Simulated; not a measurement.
**Si₂Mo under strain — 97Mo nuclear quadrupole resonance**

Cell: a structure deposited in the COD, relaxed with PBE at fixed cell and then changed (z stretched by 1 %, ions relaxed).

```yaml
crystal:
  lattice:
    - [-1.60000, 1.60000, 3.96981]
    - [1.60000, -1.60000, 3.96981]
    - [1.60000, 1.60000, -3.96981]
  atoms:
    - { symbol: Si, position: [0.33514, 0.33514, 0.00000] }
    - { symbol: Si, position: [0.66486, 0.66486, 0.00000] }
    - { symbol: Mo, position: [0.00000, 0.00000, 0.00000] }
```

Atoms are numbered from 1 in the order listed; like atoms form one site, named after its first atom.

Method: Kohn–Sham DFT, PBE, plane waves and PAW, scalar-relativistic, 420 eV cutoff, Γ-centred 20×20×20 k-points, Fermi–Dirac smearing 0.05 eV.

97Mo: I = 5/2, Q = 255.0 mb (year-2017 value). Static lattice, zero field.

Q: The simulated lines lie at 4.23, 8.46 MHz. What are |C_Q|, η and |V_zz| at Mo?

A: For I = 5/2 and η = 0 the lines are 3|C_Q|/20 and twice that; η pulls their ratio below 2. Here |C_Q| = 28.2 MHz, η = 0.00 and |V_zz| = 4.57 × 10²¹ V/m². The calculation gives V_zz negative; the lines don't show the sign. The site has 10 Si at 2.61–2.66 Å.

An axis of threefold or higher order runs through Mo, so V_zz lies along it and η is zero.

The run finds no gap above 0.1 eV (a metal, or nearly one), so the gradients can move by 10 % or more with the k-mesh. Without spin–orbit coupling (the program notes it for Mo) the gradients can shift by some per cent, and by up to a factor of two, as the program warns.

The relaxation (2 steps) took 37 s of wall time (37 s of CPU time) and 0.67 GiB at its peak, on 1 thread of Arm Neoverse V1 (aarch64; 8 cores open to the job, memory cap 3.0 GiB, no GPU), a shared host with a load of 0.5 a core.
